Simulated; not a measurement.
MoP (WC type, space group P-6m2)

```xyz
2
Lattice="3.2063 0.0000 0.0000 -1.6031 2.7767 0.0000 0.0000 0.0000 3.1738" Properties=species:S:1:pos:R:3 pbc="T T T"
Mo     0.0000     0.0000     0.0000
P      1.6031     0.9256     1.5869
```

In this cell atom 1 (Mo, nearest neighbour P at 2.438 Å; its periodic images, 3.2 Å or more away, move with it) is moved by s along Cartesian [110], unit vector (0.707, 0.707, 0.000); all other atoms and the cell stay fixed.

The numbers are results of PBEsol (plane waves to 420 eV, PAW, scalar-relativistic), not measurements. k mesh 13×13×12 (Γ-centred), Fermi-Dirac smearing 0.05 eV. The energy includes the smearing's −TS. With partly filled bands, energies and forces of such displacements shift with the k mesh and the smearing. MoP is run without spin polarisation. MoP was relaxed with its symmetry unable to fall. The zero of ΔE is the undisplaced structure. The last digit holds for this mesh only.

```json
[
 {"s (Å)": "-0.490", "ΔE (meV/cell)": "withheld"},
 {"s (Å)": "-0.392", "ΔE (meV/cell)": "941.3"},
 {"s (Å)": "-0.294", "ΔE (meV/cell)": "560.2"},
 {"s (Å)": "-0.196", "ΔE (meV/cell)": "260.1"},
 {"s (Å)": "-0.098", "ΔE (meV/cell)": "67.2"},
 {"s (Å)": "0.000", "ΔE (meV/cell)": "0.0"},
 {"s (Å)": "0.098", "ΔE (meV/cell)": "71.5"},
 {"s (Å)": "0.196", "ΔE (meV/cell)": "295.9"},
 {"s (Å)": "0.294", "ΔE (meV/cell)": "679.7"},
 {"s (Å)": "0.392", "ΔE (meV/cell)": "1220.0"},
 {"s (Å)": "0.490", "ΔE (meV/cell)": "1896.8"}
]
```

Q: Fit a polynomial form (powers 2, 3, 4) to the given rows and predict ΔE at s = -0.490.

A: Least squares on the 10 given rows: ΔE = (7412)·s² + (2291)·s³ + (-2605)·s⁴, in meV/cell with s in Å; root-mean-square residual 2.44 meV/cell. At -0.490 the fit gives 1359.9 meV/cell; the calculation gives 1367.4 meV/cell, so the extrapolation is off by -7.5 (-0.5 %). The quadratic term alone would give 1779.6 meV/cell.

(A displaced cell: forces are minus the slopes of the energy, force constants its curvatures, and phonons follow from these.)
